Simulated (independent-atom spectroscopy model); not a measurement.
## Ion backscattering of EuY₂Se₄

Material: EuY₂Se₄, density 5.588 g/cm³ (from a DFT-relaxed cell). Calculated for a thin film: kinematic factor at the mean atomic weight, Rutherford cross section in the laboratory frame with L'Ecuyer screening, area = atoms × cross section. Energy loss, isotope splitting and nuclear resonances are left out, resolution is ideal, and atoms about as light as the ion give no peak.

Input settings:

```yaml
task: "rbs"
elements: ["Eu", "Y", "Se"]
counts: [1, 2, 4]
density: 5.588   # g/cm^3
ion: "He"
ion_energy: 1.5   # MeV
scattering_angle: 165   # deg
```

Conditions: 1.5 MeV ⁴He ions, scattering angle 165°.

```
energy (keV)  assignment  relative intensity  kinematic factor  cross section (b/sr)
        1229          Se               100.0            0.8192                  2.72
        1256           Y                65.8            0.8377                  3.58
        1352          Eu                85.3            0.9016                  9.29
```

Q: How do the shares of the listed intensity compare with the atomic fractions?

A: Se: 39.8 % of the intensity, 57.1 % of the atoms; Eu: 34.0 % of the intensity, 14.3 % of the atoms; Y: 26.2 % of the intensity, 28.6 % of the atoms. The Rutherford cross section grows roughly as Z².
